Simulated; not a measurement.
Consider the following.

HfRh₃:
```yaml
crystal:
  lattice:
    - [-1.96538, 1.96538, 3.85854]
    - [1.96538, -1.96538, 3.85854]
    - [1.96538, 1.96538, -3.85854]
  atoms:
    - { symbol: Rh, position: [0.50000, 0.50000, 0.00000] }
    - { symbol: Rh, position: [0.75000, 0.25000, 0.50000] }
    - { symbol: Rh, position: [0.25000, 0.75000, 0.50000] }
    - { symbol: Hf, position: [0.00000, 0.00000, 0.00000] }
```

This is the PBEsol-relaxed structure.

Question: All from DFT-PBEsol with PAW potentials, unless another level is named. Predict the density of states at the Fermi level.

Answer: 1.0 states/eV per atom (mean over ±0.08 eV).

Question: Give the formation energy from the elements (no fitted shifts).

Answer: -57 kJ/mol-atom.

Space group I4/mmm. The cell is a constructed one: a structure type filled with these elements; neither database checked (COD, Materials Project) lists it. COD files the formula under space group No. 221. Whether it is the stable phase at ambient conditions was not checked. Symmetry was held in the PBEsol relaxation; its stability against distortions is not shown here. No spin polarisation was allowed. The references are the lowest solids computed at this level, not always the standard phases. Scalar-relativistic: spin–orbit coupling is off unless named, which matters more the heavier the elements.

Potentials: the earlier of the program's two PAW sets. The files were generated under PBE; for other functionals the program regenerates the frozen cores, and for LDA and PBEsol the local potential too.
